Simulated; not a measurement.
**Zr started on a Sr site in cubic perovskite SrTiO3, 40 atoms, charge 0**

The calculation used an electronic-structure code, DFT, PBEsol, PAW, plane waves.

Command:

```sh
dft run in.yaml --threads 2 --pin off --max-ram 30400MiB --runs-dir r --events-out ev --progress --plain --backend cuda --devices 0, --max-vram 18GiB
```

The input less its lattice and atoms:

```yaml
crystal:
  symmetry: { detect: false }
kpoints:
  mp_grid: { grid: [1, 1, 1], shift: [0.25, 0.25, 0.25] }
hamiltonian:
  xc: pbesol
scf:
  occupations: { method: fermi_dirac, width: 0.01 }
relax:
  f_tol: 0.03
  max_steps: 80
  escape_saddle: false
  adjacent_minimum: "off"
output:
  forces: true
  eigenvalues: true
  populations: true
  write_density: true
  write_potential: true
  elf: true
  volumetric_format: npy
```

Start:

```xyz
40
Lattice="7.7828 0.0000 0.0000 0.0000 7.7828 0.0000 0.0000 0.0000 7.7828" Properties=species:S:1:pos:R:3 pbc="T T T"
Sr    0.0004    7.7471    7.7721
Sr    7.7637    0.0073    3.9081
Sr    0.0050    3.9168    0.0144
Sr    0.0344    3.8793    3.8592
Sr    3.9142    7.7803    7.7646
Sr    3.9028    7.7633    3.8638
Sr    3.8907    3.8949    7.7701
Zr    3.8987    3.8789    3.8923
Ti    1.9499    1.9206    1.9490
Ti    1.9363    1.9584    5.8078
Ti    1.9198    5.8672    1.9748
Ti    1.9772    5.8332    5.8349
Ti    5.8605    1.9309    1.9541
Ti    5.8119    1.9672    5.8337
Ti    5.8225    5.8288    1.9124
Ti    5.8402    5.8409    5.8024
O     1.9701    1.8948    0.0243
O     1.9409    1.9433    3.8672
O     1.9472    5.8464    0.0424
O     1.9373    5.8590    3.9092
O     5.8480    1.9236    7.7482
O     5.8355    1.8997    3.9031
O     5.8130    5.8495    7.7655
O     5.8288    5.8368    3.8975
O     0.0149    1.9572    1.9598
O     7.7802    1.9669    5.8061
O     7.7733    5.8619    1.9400
O     0.0148    5.8309    5.8213
O     3.8823    1.9222    1.9397
O     3.9064    1.9691    5.8333
O     3.8888    5.8280    1.9144
O     3.8813    5.8593    5.8589
O     1.9289    0.0102    1.9481
O     1.9757    7.7670    5.8527
O     1.9319    3.9038    1.9445
O     1.9552    3.8958    5.8245
O     5.8479    0.0118    1.9399
O     5.8178    0.0230    5.8029
O     5.8413    3.8775    1.9566
O     5.8528    3.8638    5.8543
```

Steps:

```
 step  energy less the first (eV)  largest force component (eV/Å)
start                       0.000                           1.071
    1                      -0.920                           0.633
    2                      -1.111                           0.839
    3                      -1.382                           0.783
    4                      -1.724                           0.866
    5                      -2.126                           0.519
    6                      -2.459                           0.338
    7                      -2.743                           0.556
    8                      -2.922                           0.415
    9                      -2.998                           0.302
   10                      -3.025                           0.276
   11                      -3.048                           0.152
   12                      -3.052                           0.124
   13                      -3.055                           0.025
   14                      -3.055                           0.025
```

A structure on the way, about -2.74 eV from the start:

```
Sr Zr Ti O
1.0
     7.78282    0.00000    0.00000
     0.00000    7.78282    0.00000
     0.00000    0.00000    7.78282
Sr Zr Ti O
7 1 8 24
Direct
  0.00288 0.00297 0.98233
  0.00980 0.00388 0.51096
  0.00112 0.49766 0.98999
  0.00807 0.50182 0.50568
  0.49784 0.00295 0.99004
  0.49889 0.00312 0.50357
  0.49392 0.49954 0.97312
  0.53330 0.50703 0.40182
  0.24671 0.24383 0.24794
  0.25018 0.25074 0.74400
  0.25166 0.75212 0.24871
  0.25080 0.74772 0.74645
  0.75726 0.24510 0.24432
  0.74526 0.25392 0.74513
  0.76542 0.76268 0.24216
  0.74672 0.74788 0.74652
  0.24229 0.26128 0.00559
  0.23993 0.22714 0.50523
  0.23944 0.73333 0.00822
  0.25268 0.75744 0.50446
  0.74623 0.22392 0.00475
  0.72735 0.29117 0.50014
  0.75203 0.77444 0.00411
  0.72314 0.70166 0.50073
  0.00005 0.25631 0.25680
  0.99560 0.24925 0.75262
  0.00195 0.74316 0.26489
  0.99634 0.75273 0.74512
  0.50008 0.26636 0.25943
  0.49650 0.24314 0.76316
  0.50588 0.73723 0.25728
  0.49694 0.75789 0.76620
  0.25984 0.99774 0.24251
  0.24733 0.99909 0.76673
  0.28280 0.49634 0.28314
  0.24397 0.49957 0.74924
  0.75403 0.00023 0.28213
  0.75139 0.00041 0.72021
  0.73757 0.50181 0.22948
  0.75569 0.50035 0.78311
```

End:

```
Sr Zr Ti O
1.0
     7.78282    0.00000    0.00000
     0.00000    7.78282    0.00000
     0.00000    0.00000    7.78282
Sr Zr Ti O
7 1 8 24
Direct
  0.00791 0.00085 0.99336
  0.01270 0.99965 0.50597
  0.99435 0.49889 0.98963
  0.00677 0.50040 0.50402
  0.49900 0.00036 0.99856
  0.50387 0.00123 0.50361
  0.48985 0.50003 0.97463
  0.53630 0.49922 0.40170
  0.25010 0.24809 0.24930
  0.25449 0.24931 0.74436
  0.25223 0.75079 0.24895
  0.25364 0.74839 0.74418
  0.75791 0.24366 0.24243
  0.74752 0.25353 0.74745
  0.75971 0.75852 0.24260
  0.74731 0.74779 0.74767
  0.23219 0.27864 0.00841
  0.26139 0.21913 0.50548
  0.23089 0.72190 0.00910
  0.26411 0.77958 0.50620
  0.76287 0.21491 0.00244
  0.70638 0.30214 0.50030
  0.76575 0.78253 0.00189
  0.70839 0.69227 0.50038
  0.99872 0.25939 0.27327
  0.99526 0.25738 0.73430
  0.99946 0.74100 0.27585
  0.99633 0.74317 0.73312
  0.50067 0.26388 0.24143
  0.49736 0.23734 0.77573
  0.50264 0.73803 0.24196
  0.49785 0.76360 0.77714
  0.25120 0.99963 0.23089
  0.24052 0.00023 0.78069
  0.27818 0.49951 0.30548
  0.25699 0.50041 0.73135
  0.75208 0.99973 0.28795
  0.75386 0.99964 0.70940
  0.73514 0.50050 0.21802
  0.74698 0.49967 0.78884
```

The run converged.

Time: 43 s of wall time on one NVIDIA H100 with 2 processor threads, on a host shared with other runs; peak host memory 1.3 GiB.

**Question.** How much energy did the relaxation gain, and which atom moved most?

**Answer.** 3.06 eV in 14 steps, from a start with small random displacements (the gain also holds any tilting of the ideal host); atom 8 (Zr) moved 0.81 Å, the median atom 0.17 Å (drift of the whole cell removed).

The run had no spin, and a state with a moment may lie lower. The one k point has no symmetry partners, which can distort the end along one axis.
